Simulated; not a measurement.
A run. Input:

Input:
```yaml
crystal:
  lattice:
    - [2.512415, 0.0, 0.0]
    - [0.0, 4.351631, 0.0]
    - [0.0, 0.0, 26.0]
  periodic: [true, true, false]
  atoms:
    - { symbol: Cu, position: [0.0, 0.0, 0.5] }
    - { symbol: W, position: [0.5, 0.5, 0.5] }
kpoints:
  mp_grid: { grid: [14, 10, 1] }
basis: { xc_grid: 2 }
hamiltonian:
  xc: pbe
  pseudopotentials: { kind: paw }
scf:
  occupations: { method: gaussian, width: 0.1 }
relax:
  f_tol: 0.02
  max_steps: 150
  cell: {}
output:
  eigenvalues: true
```

Output (shortened):

```
Pseudopotential: Cu, paw, valence charge 19
Pseudopotential: W, paw, valence charge 14
Functional definition: PBE
Crystal: 2 atoms, lattice volume = 284.261 Å³
Basis set: ecut = 420 eV, 5573 PW (Γ), exchange–correlation on 36×60×360 points (8 copies of the dense FFT grid, shifted against one another)
Bands: 21, of which v1, the nominal top of the filled ones, is band 17 counted from 1 (16 counted from 0)
Symmetry: 8 space group operations
Space group: Pmmm (ITA 47), of the structure as read, at distance tolerance 6.6e-5 Å
k-points: 48 of 140
SCF 1 converged in 10 iterations: F = -17005.737773 eV  dr2 = 8.85e-10
relax step   1: F+E_penalty+E_count = -17005.73777336 eV  Δ(F+E_penalty+E_count) = +0.000e0 eV  max|allowed force component| = 0.000e0 eV/Å  Δτ_max = 0.0000 Å  P = +0.743 N/m  Ω = 284.261 Å³  fix = [c, alpha, beta]  reactions: c +0.000 N/m  (10 SCF iters, dr2 …
Crystal: 2 atoms, lattice volume = 286.006 Å³
Basis set: ecut = 420 eV, 5601 PW (Γ), exchange–correlation on 36×60×360 points (8 copies of the dense FFT grid, shifted against one another)
SCF 2 converged in 7 iterations: F = -17005.837932 eV  dr2 = 7.06e-8
relax step   2: F+E_penalty+E_count = -17005.83793151 eV  Δ(F+E_penalty+E_count) = -1.002e-1 eV  max|allowed force component| = 0.0 eV/Å  Δτ_max = 0.0000 Å  P = +0.537 N/m  Ω = 286.006 Å³  energy of the carried Pulay correction = -1.256e-4 eV  fix = [c, …
Crystal: 2 atoms, lattice volume = 288.309 Å³
Basis set: ecut = 420 eV, 5609 PW (Γ), exchange–correlation on 36×60×360 points (8 copies of the dense FFT grid, shifted against one another)
SCF 3 converged in 7 iterations: F = -17005.854787 eV  dr2 = 1.25e-7
relax step   3: F+E_penalty+E_count = -17005.85478733 eV  Δ(F+E_penalty+E_count) = -1.686e-2 eV  max|allowed force component| = 0.0 eV/Å  Δτ_max = 0.0000 Å  P = +0.224 N/m  Ω = 288.309 Å³  energy of the carried Pulay correction = -2.663e-4 eV  fix = [c, …
Crystal: 2 atoms, lattice volume = 289.077 Å³
Basis set: ecut = 420 eV, 5617 PW (Γ), exchange–correlation on 36×60×360 points (8 copies of the dense FFT grid, shifted against one another)
SCF 4 converged in 6 iterations: F = -17005.854958 eV  dr2 = 4.18e-8
relax step   4: F+E_penalty+E_count = -17005.85495798 eV  Δ(F+E_penalty+E_count) = -1.707e-4 eV  max|allowed force component| = 0.0 eV/Å  Δτ_max = 0.0000 Å  P = -0.035 N/m  Ω = 289.077 Å³  energy of the carried Pulay correction = -3.053e-4 eV  fix = [c, …
Crystal: 2 atoms, lattice volume = 289.077 Å³
Basis set: ecut = 420 eV, 5617 PW (Γ), exchange–correlation on 36×64×360 points (8 copies of the dense FFT grid, shifted against one another)
SCF 5 converged in 9 iterations: F = -17005.855222 eV  dr2 = 8.43e-12
relax step   5: F+E_penalty+E_count = -17005.85522194 eV  Δ(F+E_penalty+E_count) = -2.640e-4 eV  max|allowed force component| = 0.000e0 eV/Å  Δτ_max = 0.0000 Å  P = -0.035 N/m  Ω = 289.077 Å³  fix = [c, alpha, beta]  reactions: c +0.000 N/m  stress off target …
SCF converged after 9 iterations
Free energy (F): -17005.855222 eV
Harris-Foulkes:  -17005.855222 eV  (|F-HF|=1.08e-9)
Internal energy: -17005.843925 eV  (E = F + TS)
E sigma→0 (E₀):  -17005.849573 eV
Entropy (-TS):   -0.011297 eV (-5.649 meV/atom)
Fermi energy:    -5.246313 eV
--- Per-component energies (eV) ---
  E_band       = -1236.398059
  E_kinetic    = 745.117957
  E_local      = -58155.544777  (includes V_loc(G=0)·N_el)
  E_nonlocal   = 388.770719
  E_hartree    = 28351.702100
  E_xc         = -352.618760
  E_vxc        = -349.146291  (∫ρ·V_xc dr)
  E_paw        = -10221.433747  (= ΣΔE_a)
  E_vpaw       = -569.000352  (= ΣTr[D̂ρ^β])
  E_aug_tail   = 0.000231  (compensation charges beyond the density's cutoff)
  E_ewald      = 22238.162353
  E_smearing   = -0.011297  (= −TS)
  E_closure    =  0.000000  (closes the sum)
  Σ components = -17005.855222   (vs F -17005.855222, Δ=0.00e0)
--- Forces (eV/Å), atoms counted from 1 ---
  atom   1  Cu     0.00000000     0.00000000     0.00000000
  atom   2  W      0.00000000     0.00000000     0.00000000
  max |Σ_I F_I| component: 0.0 eV/Å
--- 2D stress c σ (N/m, compression-positive) ---
       -0.040305       0.000000       0.000000
        0.000000      -0.028920       0.000000
        0.000000       0.000000       0.000000
  P = ½ c Tr σ = -0.0346 N/m
--- Band table (eV; the first three rows and the last of 48) ---
  k-point 0: bands = ["-117.8132", "-79.0503", "-75.3387", "-75.1207", "-74.9994", "-43.4583", "-43.3653", "-41.9009", "-12.0111", "-9.9339", "-8.5748", "-7.9577", "-7.8163", "-7.6279", "-7.0735", "-5.7931", "-4.8352", "-4.7892", "-3.2222", "-0.6398", "-0.4940"]
  k-point 1: bands = ["-117.8132", "-79.0504", "-75.3386", "-75.1207", "-74.9994", "-43.4583", "-43.3663", "-41.9009", "-11.9098", "-9.9105", "-8.5435", "-7.9743", "-7.8145", "-7.6127", "-7.0731", "-5.8165", "-5.3622", "-4.2469", "-3.6752", "-0.6408", "-0.5399"]
  k-point 2: bands = ["-117.8132", "-79.0507", "-75.3382", "-75.1207", "-74.9994", "-43.4583", "-43.3688", "-41.9010", "-11.6160", "-9.8470", "-8.4530", "-8.0459", "-7.7823", "-7.5721", "-7.0720", "-5.8894", "-5.8763", "-4.6726", "-3.6820", "-0.6594", "-0.6434"]
  k-point 47: bands = ["-117.8041", "-78.8147", "-75.3292", "-75.2193", "-74.9906", "-44.2860", "-43.1686", "-43.0655", "-10.3299", "-9.6338", "-8.6000", "-8.4395", "-7.2298", "-6.8155", "-5.7548", "-3.7271", "-3.6563", "-3.1683", "-2.0981", "-1.2866", "2.4653"]
--- Relaxed structure (4 steps of the walk, 4 accepted, 1 SCFs on fresh bases) ---
  F+E_penalty+E_count = -17005.85522194 eV   max|allowed force component| = 0.000e0 eV/Å   (the final SCF, on the basis selected at the relaxed cell)
  cell:  # Å, volume = 289.0769 Å³
    - [2.4308564200457132, 0.0, 0.0]
    - [0.0, 4.57383779605376, 0.0]
    - [0.0, 0.0, 26.0]
  atoms:
    - { symbol: Cu, position: [0.0, 0.0, 0.5] }
    - { symbol: W, position: [0.5, 0.5, 0.5] }
```

Cost: roughly 2.4 core-minutes on shared cores.

The layer was typed in or built on a layer type; whether it exists free-standing was not checked. It is flat by the symmetry kept. Symmetry was held in the PBE relaxation; whether a distortion lowers the energy is not shown. No spin polarisation was allowed. Spin–orbit coupling is left out wherever it is not named.

Potentials: the later of the program's two PAW sets.

The program is a plane-wave DFT code.
